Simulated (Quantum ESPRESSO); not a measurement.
**Band energies of CdBr₂ monolayer**

```xyz
3
Lattice="3.9701 0.0000 0.0000 -1.9851 3.4382 0.0000 0.0000 0.0000 16.1000" Properties=species:S:1:pos:R:3 pbc="T T T"
Br     1.9851     1.1461     1.5517
Br     0.0000     2.2922    -1.5517
Cd     0.0000     0.0000     0.0000
```

PBEsol (Quantum ESPRESSO, PseudoDojo norm-conserving, 102 Ry, scalar-relativistic); path ΓMKΓ; energies in eV from the valence-band maximum.

```csv
k (1/Å),point,band 13,band 14,band 15,band 16,band 17,band 18,band 19,band 20
0.00,Γ,-0.77,-0.45,-0.45,0.00,0.00,3.33,5.25,7.59
0.11,,-0.76,-0.59,-0.49,-0.11,0.00,3.47,5.42,7.58
0.34,,-1.37,-0.78,-0.77,-0.59,-0.04,4.12,6.16,7.14
0.57,,-2.21,-1.30,-1.14,-0.42,-0.09,4.19,6.12,7.87
0.80,,-2.77,-1.43,-1.38,-0.31,-0.12,3.86,6.07,7.98
0.91,M,-2.85,-1.44,-1.41,-0.30,-0.13,3.80,6.06,8.04
1.02,,-2.82,-1.50,-1.45,-0.29,-0.20,3.89,6.20,8.09
1.23,,-2.57,-1.97,-1.60,-0.49,-0.31,4.31,7.00,7.78
1.34,,-2.39,-2.16,-1.80,-0.50,-0.36,4.44,7.34,7.58
1.44,K,-2.26,-2.26,-1.93,-0.44,-0.44,4.48,7.49,7.49
1.54,,-2.31,-2.24,-1.81,-0.52,-0.36,4.47,7.46,7.47
1.73,,-2.35,-2.00,-1.36,-0.62,-0.25,4.44,7.31,7.32
1.92,,-1.98,-1.70,-0.95,-0.51,-0.27,4.45,6.95,7.18
2.11,,-1.32,-1.30,-0.70,-0.36,-0.25,4.25,6.59,6.84
2.30,,-0.78,-0.74,-0.61,-0.23,-0.04,3.68,5.69,7.33
2.50,Γ,-0.77,-0.45,-0.45,0.00,0.00,3.33,5.25,7.59
```

The PBEsol gap is direct, 3.33 eV at Γ. The valence-band maximum lies 7.19 eV below the vacuum level.

Spin-orbit splittings are left out.

Geometry relaxed with PBEsol.

This is a model layer cut from the bulk structure; whether it is stable on its own was not checked.
